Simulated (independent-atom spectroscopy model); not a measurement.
X-ray fluorescence of HfMg₁₆Al₁₂

Material: HfMg₁₆Al₁₂, density 2.573 g/cm³ (from a DFT-relaxed cell). Calculated with the Sherman equation for a thick sample under monochromatic light: primary fluorescence only, ideal detector. Only a fixed set of main lines is modelled (Kα, Kβ; from Sc Lℓ, Lη, Lα, Lβ1-4,6,15, Lγ1-3; from Gd Mα and Mβ, which are rough), and Siegbahn partners within 80 eV are merged at their weighted mean. Lines under 1 keV or 0.3 % are left out.

Conditions: 40 keV photons, incidence 30°, take-off 60° from the surface.

| energy (keV) | assignment | relative intensity | depth (μm) |
| --- | --- | --- | --- |
| 1.645 | Hf Mα1,2 | 0.51 | 1.1 |
| 6.960 | Hf Lℓ | 3.3 | 33 |
| 7.893 | Hf Lα1,2 | 100.0 | 45 |
| 8.139 | Hf Lη | 1.9 | 49 |
| 8.905 | Hf Lβ4 | 27.2 | 62 |
| 9.023 | Hf Lβ6 | 1.5 | 64 |
| 9.023 | Hf Lβ1 | 93.9 | 64 |
| 9.163 | Hf Lβ3 | 37.7 | 66 |
| 9.346 | Hf Lβ2,15 | 26.7 | 70 |
| 10.516 | Hf Lγ1 | 14.9 | 56 |
| 10.866 | Hf Lγ2,3 | 12.2 | 49 |

The depth is the 1/e sampling depth of each line in this geometry.

No peak is listed for Mg, Al: its lines are not excited, lie outside the range or fall under the cut.
